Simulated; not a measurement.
The relaxed structure here is a generated cell of Pb: the first start was made by placing the elements on the sites of a structure type, and the end was not matched to a known phase here, so it may be hypothetical. Known forms of Pb include space group No. 225.

One stationary structure of Pb. Level of theory: PBEsol (plane waves to 420 eV, PAW, scalar-relativistic).

```
CELL_PARAMETERS angstrom
      3.20501     0.00000     0.00000
     -0.00129     3.34645     0.00000
     -0.00244    -1.67310     2.89889
ATOMIC_POSITIONS crystal
  Pb 0.00000 0.00000 0.50000
```

### Question
Find the space group and the Wyckoff positions (tolerance 0.01 Å).

### Answer
Space group P6/mmm (No. 191); a = 3.3468 Å, b = 3.3468 Å, c = 3.2050 Å, α = 90.00°, β = 90.00°, γ = 120.00°

| atom | site | symmetry | x | y | z |
|---|---|---|---|---|---|
| Pb | 1a | 6/mmm | 0.0000 | 0.0000 | 0.0000 |

This is the AFLOW prototype A_hP1_191_a (A_f, as in Sn).

### Question
Give the shortest distances between elements (the closest pairs, up to four, under 3.6 Å).

### Answer
Pb–Pb 3.21 Å.

```json
{
  "volume_per_atom": "31.09 Å³",
  "band_gap": "zero (metallic)",
  "Density of states at the Fermi level": "about 0.54 states/eV/atom (0.05 eV Fermi–Dirac broadening, 15×16×16 k-mesh)"
}
```

No spin polarisation in the result.

It was reached from a disturbed copy of a I4₁/amd (No. 141) cell (AFLOW prototype A_tI4_141_a (A5, as in Sn)), against which it lies -0.03 eV/atom.
